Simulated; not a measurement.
One crystal and one scan (energy against volume) at two levels, PBE (plane waves to 420 eV, PAW, scalar-relativistic) and r2SCAN (plane waves to 500 eV, PAW, scalar-relativistic), each from its own relaxed cell and on its own mesh.

The crystal is SrIr₂ (cubic Laves, MgCu2 type); the cell is scaled evenly about its relaxed volume V₀.

E stands for the smeared free energy. Spin-orbit coupling is left out, though Ir is heavy. SrIr2 is run without spin polarisation. SrIr2 was relaxed with its symmetry unable to fall. Both scans cover V/V₀ from 0.840 to 1.160.

```
quantity                                                 run 1  run 2
-------------------------------------------------------  -----  -----
Lattice constant a (Å)                                   7.746  7.697
Pressure at the smallest volume (GPa)                     39.0   42.3
Energy cost of the largest compression (meV/atom)          319    341
Energy cost of the largest expansion (meV/atom)            171    184
Bulk modulus B₀ (third-order Birch-Murnaghan fit) (GPa)  147.3  160.7
Pressure for 5 % compression (fit) (GPa)                   8.5    9.3
```

Task: Which run is which level?

Result: Run 1 is PBE, run 2 is r2SCAN. PBE gives the higher value for: lattice constant a. PBE gives the lower value for: pressure at the smallest volume; energy cost of the largest compression; energy cost of the largest expansion; bulk modulus B₀; pressure for 5 % compression.

(Under strain, the slope of the energy per volume gives the stress and its curvature an elastic modulus.)
